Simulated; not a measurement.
**Ta2N (anti-CdI2 type): scan of one atom of the cell**

Starting cell, Ta2N (anti-CdI2 type):

```
Ta2N
1.0
    3.05015     0.00000     0.00000
   -1.52508     2.64151     0.00000
    0.00000     0.00000     4.79960
N Ta
1 2
Cartesian
  0.00000   0.00000   0.00000
  0.00000   1.76101   1.22546
  1.52508   0.88050   3.57415
```

In this cell atom 1 (N, nearest neighbour Ta at 2.145 Å; its periodic images, 3.1 Å or more away, move with it) is moved by s along Cartesian x, unit vector (1.000, 0.000, 0.000); all other atoms and the cell stay fixed.

These are PBEsol-D3(BJ) (plane waves to 420 eV, PAW, scalar-relativistic) values and carry that method's errors. k mesh 14×14×8 (Γ-centred), Fermi-Dirac smearing 0.05 eV. E stands for the smeared free energy. Compression counts positive. With partly filled bands, energies and forces of such displacements shift with the k mesh and the smearing. F∥ is the force on the atom along that direction. Spin-orbit coupling is left out, though Ta is heavy. Ta2N is run without spin polarisation. Ta2N was placed on the CdI2 prototype; in this space group it isn't among the measured cells at hand, so whether it has been observed is unchecked. Ta2N was relaxed with its symmetry unable to fall. The PAW data are the program's earlier set. The zero of ΔE is the undisplaced structure.

```tsv
s (Å)	ΔE (meV/cell)	P (GPa)	F∥ (eV/Å)
-0.210	341	4.7	3.259
-0.168	218	3.0	2.604
-0.126	122	1.7	1.952
-0.084	54	0.7	1.295
-0.042	13	0.2	0.642
0.000	0	0.0	0.000
0.042	13	0.2	-0.642
0.084	54	0.7	-1.295
0.126	122	1.7	-1.952
0.168	218	3.0	-2.604
0.210	341	4.7	-3.259
```

What the scan shows:

- Energy at s = 0.210 Å: 341 meV/cell
- Force along the line at s = -0.210 Å: 3.26 eV/Å
- Symmetry of the curve: even: the same for both signs
- Shape of the curve: a single well with its minimum at or next to zero displacement
- Force constant k = d²E/ds² at s = 0 (finite differences): 15.2 eV/Å²
- Harmonic estimate at the end of the scan: ½ks² = 336 meV/cell against the computed 341 meV/cell, so the well is close to harmonic there

(For displaced atoms, the force is minus the slope of the energy, and its curvature is a force constant, which sets phonon frequencies.)
